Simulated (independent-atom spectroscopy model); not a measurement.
Model calculation of the refractive index n = 1 − δ + i β from Henke atomic scattering factors, independent atoms; the tables cover 30 eV to 30 keV.

The intended calculation: Al₄Ni₃Pt, density 7.848 g/cm³, photon energy 6403.8 eV.

Question: This was typed. What does the program do?

```yaml
formula: Al4Ni3Pt
density: -7.848   # g/cm3
photon_energy: 6403.8   # eV
```

Answer: It refuses the input: density must be positive. The density has a minus sign. The sound input gives δ = 3.447e-05 and β = 2.354e-06.
